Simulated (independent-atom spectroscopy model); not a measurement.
**X-ray reflectivity of Bi₂Se₃ / MgO**

Calculated: specular X-ray reflectivity by Parratt recursion with Névot-Croce roughness and Henke factors; no beam divergence or background; θ is the grazing angle of incidence, not 2θ. Photon energy 8047.8 eV; layers from the top.

```
 layer  density (g/cm³)  thickness (nm)  roughness of its top (nm)
Bi₂Se₃             6.22            4.56                       0.83
   MgO             3.58       substrate                       0.49
```

```
θ (°)  log₁₀ R
  0.1    -0.02
 0.15    -0.04
  0.2    -0.06
 0.25    -0.09
  0.3    -0.64
 0.35    -1.00
  0.4    -1.25
 0.45    -1.47
  0.5    -1.68
 0.55    -1.87
  0.6    -2.07
 0.65    -2.28
  0.7    -2.50
 0.75    -2.72
  0.8    -2.97
 0.85    -3.23
  0.9    -3.52
 0.95    -3.83
    1    -4.14
 1.05    -4.38
  1.1    -4.48
 1.15    -4.47
  1.2    -4.43
 1.25    -4.41
  1.3    -4.42
 1.35    -4.45
  1.4    -4.51
 1.45    -4.59
  1.5    -4.70
 1.55    -4.83
  1.6    -4.98
 1.65    -5.16
  1.7    -5.36
 1.75    -5.60
  1.8    -5.88
 1.85    -6.21
  1.9    -6.61
 1.95    -6.99
    2    -7.09
 2.05    -6.94
  2.1    -6.79
 2.15    -6.70
  2.2    -6.66
 2.25    -6.65
  2.3    -6.68
 2.35    -6.74
  2.4    -6.81
 2.45    -6.90
  2.5    -7.01
 2.55    -7.13
```

The reflectivity stays below one half from 0.3° on. Away from its ends the grid shows 2 minima deeper than 0.02 in log₁₀ R, and log₁₀ R is -7.1 at 2.55°.
